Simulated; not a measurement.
The relaxed structure here is a generated cell of Mo: the first start was made by placing the elements on the sites of a structure type, and the end was not matched to a known phase here, so it may be hypothetical. Known forms of Mo include space group No. 229.

One stationary structure of Mo. Computed with PBEsol (plane waves to 420 eV, PAW, scalar-relativistic).

```xyz
1
Lattice="-1.3054 1.3054 2.2954 1.3054 -1.3054 2.2954 1.3054 1.3054 -2.2954" Properties=species:S:1:pos:R:3 pbc="T T T"
Mo     0.0000     0.0000     0.0000
```

Task: Find the space group and the Wyckoff positions (tolerance 0.01 Å).

Result: Space group I4/mmm (No. 139); a = 2.611 Å, b = 2.611 Å, c = 4.591 Å, α = 90.00°, β = 90.00°, γ = 90.00°

```csv
atom,site,symmetry,x,y,z
Mo,2a,4/mmm,0.0000,0.0000,0.0000
```

Task: Give the shortest distances between elements (the closest pairs, up to four, under 3.6 Å).

Result: Mo–Mo 2.61 Å.

| Property | Value |
|---|---|
| Volume per atom | 15.64 Å³ |
| Band gap | zero (metallic) |
| Density of states at the Fermi level | about 0.87 states/eV/atom (0.05 eV Fermi–Dirac broadening, 25×25×25 k-mesh) |

No spin polarisation in the result.

The run could not lose the symmetry of its start: the end is stationary, and may be a saddle point rather than a minimum.

It was reached from a disturbed copy of a P6/mmm (No. 191) cell (AFLOW prototype A_hP1_191_a (A_f, as in Sn)), against which it lies -0.56 eV/atom.
